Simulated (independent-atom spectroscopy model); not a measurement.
Data sheet for CdAu from an independent-atom model

Density 13.798 g/cm³ (from a cell in the Crystallography Open Database); formula mass 310 g/mol; mass fractions Cd 36.3 %, Au 63.7 %.

**Core-loss edges.** Simulated for a thin specimen: atoms × partial cross section (first Born approximation, Dirac-Hartree-Slater continuum), single scattering, no white lines or giant resonances. Listed are K, p, d and f edges from 35 to 3200 eV; where a pair is split by more than 0.35 of the window only the lower edge is given, and overlap of windows is ignored.

Conditions: 300 keV beam, collection semi-angle 10 mrad, window 200 eV.

```
edge (eV)  assignment  relative intensity  cross section (b)
       57     Au O2,3               100.0              69300
       64     Cd N2,3                53.2              36900
       84     Au N6,7                93.0              64400
      335     Au N4,5                 5.8               4040
      405     Cd M4,5                28.4              19600
      546       Au N3                 1.5               1060
      618     Cd M2,3                 3.0               2080
     2206       Au M5                0.36                251
     2743       Au M3               0.068               46.8
```

**Electron-excited X-ray lines.** Line intensities are computed for a thin foil, without absorption or detector efficiency. Only a fixed set of main lines is modelled (Kα, Kβ; from Sc Lℓ, Lη, Lα, Lβ1-4,6,15, Lγ1-3; from Gd Mα and Mβ, which are rough), and Siegbahn partners within 80 eV are merged at their weighted mean. Lines under 0.5 % are left out.

Conditions: 60 keV beam, spectrum up to 20 keV.

Peaks as energy (keV) (assignment, relative intensity): 2.121 (Au Mα1,2, 100.0), 2.203 (Au Mβ, 53.4), 2.767 (Cd Lℓ, 2.4), 2.957 (Cd Lη, 0.71), 3.133 (Cd Lα1,2, 63.2), 3.317 (Cd Lβ1, 24.3), 3.389 (Cd Lβ3,4, 6.1), 3.528 (Cd Lβ2,15, 6.4), 3.718 (Cd Lγ1, 2.5), 3.951 (Cd Lγ2,3, 1.1), 8.494 (Au Lℓ, 2.4), 9.628 (Au Lα2, 4.8), 9.713 (Au Lα1, 42.5), 11.160 (Au Lβ6, 0.58), 11.205 (Au Lβ4, 2.0), 11.443 (Au Lβ1, 16.0), 11.583 (Au Lβ2,15, 8.8), 11.610 (Au Lβ3, 2.3), 13.382 (Au Lγ1, 3.2), 13.709 (Au Lγ2, 0.51), 13.807 (Au Lγ3, 0.64).

**Photon attenuation.** Calculated by the mixture rule from the Elam, Ravel and Sieber tables (narrow beam).

```
hν (keV)  μ/ρ (cm²/g)  half-value layer (mm)  photo (%)  coherent (%)  incoherent (%)
       5        703.3               0.000714       99.0           1.0             0.0
    5.49        555.9               0.000904       98.8           1.2             0.0
    8.75        169.7                0.00296       97.3           2.7             0.0
      10        120.4                0.00417       96.6           3.3             0.0
      15        119.5                0.00421       97.7           2.2             0.1
      20        57.17                0.00879       96.6           3.2             0.1
    37.2        17.80                 0.0282       95.0           4.5             0.5
      80        2.391                  0.210       85.6           9.9             4.4
     511       0.1274                   3.94       39.0           6.4            54.6
   661.7      0.09484                   5.30       28.8           5.2            66.0
```

**Photoelectron survey.** Peak areas are calculated for a homogeneous solid (computed cross sections, dipole angular factors, TPP-2M paths, tabulated binding energies of the elements, no chemical shifts). The TPP-2M gap parameter is set to 0, which shortens the paths if the solid is an insulator. Listed are full shells bound by more than 14 eV, with kinetic energy above 150 eV and area above 1 % of the strongest (a doublet is listed only if both partners pass the cuts on binding and kinetic energy, and then whole if its stronger partner passes 1 %); Auger lines and the 2s levels of N, O and F are left out, and shallow levels are bands in real solids.

Conditions: photon energy 1486.7 eV, 54.7° between source and analyser.

Peaks as binding energy (eV) (assignment, relative intensity): 57.2 (Au 5p3/2, 10.9), 63.9 (Cd 4p, 22.3), 74.2 (Au 5p1/2, 4.6), 83.9 (Au 4f7/2, 93.4), 87.6 (Au 4f5/2, 73.3), 107.2 (Au 5s, 4.6), 109.8 (Cd 4s, 6.7), 335.1 (Au 4d5/2, 100.0), 353.2 (Au 4d3/2, 67.7), 405.2 (Cd 3d5/2, 95.3), 411.9 (Cd 3d3/2, 65.6), 546.3 (Au 4p3/2, 43.8), 618.4 (Cd 3p3/2, 59.5), 642.7 (Au 4p1/2, 14.6), 652.6 (Cd 3p1/2, 28.6), 762.1 (Au 4s, 12.0), 772.0 (Cd 3s, 18.9).
